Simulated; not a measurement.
A run. Input:

Input:
```yaml
crystal:
  lattice:
    - [12.0160635688, 0.0, 0.0]
    - [0.0, 3.5355696513, 0.0]
    - [0.0, 0.0, 5.1057600291]
  atoms:
    - { symbol: Li, position: [0.9080634031, 0.25, 0.4701410384] }
    - { symbol: Li, position: [0.0919365969, 0.75, 0.5298589616] }
    - { symbol: Li, position: [0.5919365969, 0.75, 0.9701410384] }
    - { symbol: Li, position: [0.4080634031, 0.25, 0.0298589616] }
    - { symbol: C, position: [0.6109976325, 0.25, 0.4017337753] }
    - { symbol: C, position: [0.3890023675, 0.75, 0.5982662247] }
    - { symbol: C, position: [0.8890023675, 0.75, 0.9017337753] }
    - { symbol: C, position: [0.1109976325, 0.25, 0.0982662247] }
    - { symbol: S, position: [0.6885436166, 0.25, 0.6593891405] }
    - { symbol: S, position: [0.3114563834, 0.75, 0.3406108595] }
    - { symbol: S, position: [0.8114563834, 0.75, 0.1593891405] }
    - { symbol: S, position: [0.1885436166, 0.25, 0.8406108595] }
    - { symbol: N, position: [0.5557538934, 0.25, 0.2097308395] }
    - { symbol: N, position: [0.4442461066, 0.75, 0.7902691605] }
    - { symbol: N, position: [0.9442461066, 0.75, 0.7097308395] }
    - { symbol: N, position: [0.0557538934, 0.25, 0.2902691605] }
kpoints:
  mp_grid: { grid: [3, 8, 6] }
basis: { xc_grid: 2 }
hamiltonian:
  xc: lda
  pseudopotentials: { kind: paw }
scf:
  occupations: { method: gaussian, width: 0.01 }
relax:
  f_tol: 0.002
  max_steps: 60
  cell: { stress_tol: 0.015 }
output: { eigenvalues: true }
```

Output (shortened):

```
Pseudopotential: Li, paw, valence charge 3
Pseudopotential: C, paw, valence charge 4
Pseudopotential: S, paw, valence charge 6
Pseudopotential: N, paw, valence charge 5
Functional definition: SPW92
Crystal: 16 atoms, lattice volume = 216.911 Å³
Basis set: ecut = 420 eV, 4231 PW (Γ), exchange–correlation on 162×48×72 points (8 copies of the dense FFT grid, shifted against one another)
Bands: 52, of which v1, the nominal top of the filled ones, is band 36 counted from 1 (35 counted from 0)
Symmetry: 8 space group operations
Space group: Pnma (ITA 62), of the structure as read, at distance tolerance 6.0e-5 Å
k-points: 40 of 144
SCF 1 converged in 7 iterations: F = -6757.517713 eV  dr2 = 6.04e-9
relax step   1: F+E_penalty+E_count = -6757.51771277 eV  Δ(F+E_penalty+E_count) = +0.000e0 eV  max|allowed force component| = 1.078e-2 eV/Å  Δτ_max = 0.0000 Å  P = -0.025 GPa  Ω = 216.911 Å³  (7 SCF iters, dr2 threshold 1.00e-7 eV, accepted)
Crystal: 16 atoms, lattice volume = 216.694 Å³
Basis set: ecut = 420 eV, 4223 PW (Γ), exchange–correlation on 162×48×72 points (8 copies of the dense FFT grid, shifted against one another)
SCF 2 converged in 6 iterations: F = -6757.518258 eV  dr2 = 4.65e-11
relax step   2: F+E_penalty+E_count = -6757.51825752 eV  Δ(F+E_penalty+E_count) = -5.447e-4 eV  max|allowed force component| = 6.099e-3 eV/Å  Δτ_max = 0.0009 Å  P = +0.005 GPa  Ω = 216.694 Å³  energy of the carried Pulay correction = +4.845e-4 eV  (6 SCF …
Crystal: 16 atoms, lattice volume = 216.708 Å³
SCF 3 converged in 6 iterations: F = -6757.518235 eV  dr2 = 6.88e-12
relax step   3: F+E_penalty+E_count = -6757.51823506 eV  Δ(F+E_penalty+E_count) = +2.246e-5 eV  max|allowed force component| = 2.924e-3 eV/Å  Δτ_max = 0.0009 Å  P = +0.008 GPa  Ω = 216.708 Å³  energy of the carried Pulay correction = +4.537e-4 eV  (6 SCF …
Crystal: 16 atoms, lattice volume = 216.707 Å³
SCF 4 converged in 6 iterations: F = -6757.518241 eV  dr2 = 1.32e-11
relax step   4: F+E_penalty+E_count = -6757.51824126 eV  Δ(F+E_penalty+E_count) = -6.199e-6 eV  max|allowed force component| = 3.095e-3 eV/Å  Δτ_max = 0.0006 Å  P = +0.008 GPa  Ω = 216.707 Å³  energy of the carried Pulay correction = +4.551e-4 eV  (6 SCF …
Crystal: 16 atoms, lattice volume = 216.736 Å³
SCF 5 converged in 6 iterations: F = -6757.518180 eV  dr2 = 2.67e-12
relax step   5: F+E_penalty+E_count = -6757.51818029 eV  Δ(F+E_penalty+E_count) = +6.097e-5 eV  max|allowed force component| = 1.752e-3 eV/Å  Δτ_max = 0.0005 Å  P = -0.002 GPa  Ω = 216.736 Å³  energy of the carried Pulay correction = +3.923e-4 eV  (6 SCF …
Crystal: 16 atoms, lattice volume = 216.736 Å³
SCF 6 converged in 8 iterations: F = -6757.517633 eV  dr2 = 8.60e-16
relax step   6: F+E_penalty+E_count = -6757.51763316 eV  Δ(F+E_penalty+E_count) = +5.471e-4 eV  max|allowed force component| = 1.750e-3 eV/Å  Δτ_max = 0.0000 Å  P = -0.005 GPa  Ω = 216.736 Å³  stress off target by 3.02e-2 GPa  SCF on the basis re-selected at …
Crystal: 16 atoms, lattice volume = 216.741 Å³
SCF 7 converged in 6 iterations: F = -6757.517607 eV  dr2 = 2.92e-12
relax step   7: F+E_penalty+E_count = -6757.51760744 eV  Δ(F+E_penalty+E_count) = +2.572e-5 eV  max|allowed force component| = 9.377e-4 eV/Å  Δτ_max = 0.0007 Å  P =  0.000 GPa  Ω = 216.741 Å³  energy of the carried Pulay correction = -3.910e-5 eV  (6 SCF …
Crystal: 16 atoms, lattice volume = 216.741 Å³
SCF 8 converged in 9 iterations: F = -6757.517647 eV  dr2 = 1.21e-14
relax step   8: F+E_penalty+E_count = -6757.51764724 eV  Δ(F+E_penalty+E_count) = -3.980e-5 eV  max|allowed force component| = 9.434e-4 eV/Å  Δτ_max = 0.0000 Å  P =  0.000 GPa  Ω = 216.741 Å³  stress off target by 3.29e-3 GPa  SCF on the basis re-selected at …
SCF converged after 9 iterations
Stability not checked: this state was not tested for a lower state beside it, because too few of the mixer's solves of this state at the end of the SCF gave a …
Free energy (F): -6757.517647 eV
Harris-Foulkes:  -6757.517647 eV  (|F-HF|=0.00e0)
Internal energy: -6757.517647 eV  (E = F + TS)
E sigma→0 (E₀):  -6757.517647 eV
Fermi energy:    5.094697 eV
--- Per-component energies (eV) ---
  E_band       = -543.264213
  E_kinetic    = 1387.202589
  E_local      = -2774.502493  (includes V_loc(G=0)·N_el)
  E_nonlocal   = 297.921991
  E_hartree    = 830.188040
  E_xc         = -845.959691
  E_vxc        = -933.993559  (∫ρ·V_xc dr)
  E_paw        = -3190.520176  (= ΣΔE_a)
  E_vpaw       = -180.269302  (= ΣTr[D̂ρ^β])
  E_aug_tail   = 0.000480  (compensation charges beyond the density's cutoff)
  E_ewald      = -2463.032682
  E_core_change = 1.184296  (= ΣΔE_core)
  E_smearing   =  0.000000  (= −TS)
  E_closure    =  0.000000  (closes the sum)
  Σ components = -6757.517647   (vs F -6757.517647, Δ=0.00e0)
--- Forces (eV/Å), atoms counted from 1 ---
  atom   1  Li     0.00029618     0.00000000    -0.00046316
  atom   2  Li    -0.00029618     0.00000000     0.00046316
  atom   3  Li    -0.00029618     0.00000000    -0.00046316
  atom   4  Li     0.00029618     0.00000000     0.00046316
  atom   5  C     -0.00094338     0.00000000    -0.00010418
  atom   6  C      0.00094338     0.00000000     0.00010418
  atom   7  C      0.00094338     0.00000000    -0.00010418
  atom   8  C     -0.00094338     0.00000000     0.00010418
  atom   9  S      0.00071600     0.00000000     0.00041648
  atom  10  S     -0.00071600     0.00000000    -0.00041648
  atom  11  S     -0.00071600     0.00000000     0.00041648
  atom  12  S      0.00071600     0.00000000    -0.00041648
  atom  13  N     -0.00024060     0.00000000     0.00018998
  atom  14  N      0.00024060     0.00000000    -0.00018998
  atom  15  N      0.00024060     0.00000000     0.00018998
  atom  16  N     -0.00024060     0.00000000    -0.00018998
  max |Σ_I F_I| component: 0.0 eV/Å
--- Stress (GPa, compression-positive) ---
       -0.001036       0.000000       0.000000
        0.000000       0.003293       0.000000
        0.000000       0.000000      -0.002684
  P = ⅓ Tr σ = -0.0001 GPa (-0.001 kbar)
--- Band table (eV; the first three rows and the last of 40) ---
  k-point 0: bands = ["-40.0467", "-40.0467", "-40.0288", "-40.0288", "-14.4266", "-14.3653", "-14.1902", "-14.1287", "-10.9003", "-10.8084", "-10.4509", "-10.3644", "-3.8180", "-3.7087", "-3.3665", "-3.3133", "-2.6233", "-1.9235", "-1.4122", "-1.0550", …
  k-point 1: bands = ["-40.0467", "-40.0467", "-40.0288", "-40.0288", "-14.4080", "-14.3541", "-14.1904", "-14.1381", "-10.8908", "-10.7895", "-10.5032", "-10.4087", "-3.7083", "-3.6804", "-3.4536", "-3.2975", "-2.3936", "-2.1548", "-1.5283", "-1.4158", …
  k-point 2: bands = ["-40.0467", "-40.0467", "-40.0288", "-40.0288", "-14.3633", "-14.3309", "-14.1920", "-14.1634", "-10.8487", "-10.7337", "-10.6265", "-10.5182", "-3.6446", "-3.4493", "-3.4231", "-3.3472", "-2.4954", "-2.2162", "-1.6730", "-1.6729", …
  k-point 39: bands = ["-40.0360", "-40.0360", "-40.0360", "-40.0360", "-14.1394", "-14.1394", "-14.1393", "-14.1393", "-10.4617", "-10.4617", "-10.4615", "-10.4615", "-3.0515", "-3.0515", "-3.0436", "-3.0436", "-2.2785", "-2.2785", "-2.1717", "-2.1717", …
--- Relaxed structure (6 steps of the walk, 6 accepted, 2 SCFs on fresh bases) ---
  F+E_penalty+E_count = -6757.51764724 eV   max|allowed force component| = 9.434e-4 eV/Å   (the final SCF, on the basis selected at the relaxed cell)
  cell:  # Å, volume = 216.7409 Å³
    - [12.01445336692038, 0.0, 0.0]
    - [0.0, 3.5337176856368013, 0.0]
    - [0.0, 0.0, 5.105108357052038]
  atoms:
    - { symbol: Li, position: [0.9079539516111435, 0.25000000000000006, 0.4699274887500039] }
    - { symbol: Li, position: [0.09204604838885637, 0.7500000000000001, 0.5300725112499961] }
    - { symbol: Li, position: [0.5920460483888563, 0.7500000000000001, 0.9699274887500038] }
    - { symbol: Li, position: [0.4079539516111436, 0.25000000000000006, 0.030072511249996162] }
    - { symbol: C, position: [0.6109981243818654, 0.25000000000000006, 0.4019881918462625] }
    - { symbol: C, position: [0.3890018756181345, 0.7500000000000001, 0.5980118081537376] }
    - { symbol: C, position: [0.8890018756181344, 0.7500000000000001, 0.9019881918462628] }
    - { symbol: C, position: [0.11099812438186549, 0.25000000000000006, 0.09801180815373739] }
    - { symbol: S, position: [0.688518154656608, 0.25000000000000006, 0.6597706130238798] }
    - { symbol: S, position: [0.3114818453433918, 0.7500000000000001, 0.34022938697612015] }
    - { symbol: S, position: [0.8114818453433918, 0.7500000000000001, 0.15977061302387985] }
    - { symbol: S, position: [0.18851815465660818, 0.25000000000000006, 0.8402293869761203] }
    - { symbol: N, position: [0.5558005216990168, 0.25000000000000006, 0.20991657803052213] }
    - { symbol: N, position: [0.4441994783009832, 0.7500000000000001, 0.790083421969478] }
    - { symbol: N, position: [0.9441994783009832, 0.7500000000000001, 0.7099165780305222] }
    - { symbol: N, position: [0.055800521699016746, 0.25000000000000006, 0.2900834219694779] }
```

Cost: about 6 core-minutes (a rough figure) on shared cores.

The workflow started from a Materials Project entry (that database holds measured and hypothetical structures alike); the Crystallography Open Database copy checked does not list it. Its standing as an ambient phase is unchecked. The LDA relaxation kept the symmetry of its start; whether a distortion lowers the energy is not shown.

Potentials: the later of the program's two PAW sets.

The program is a plane-wave DFT code.
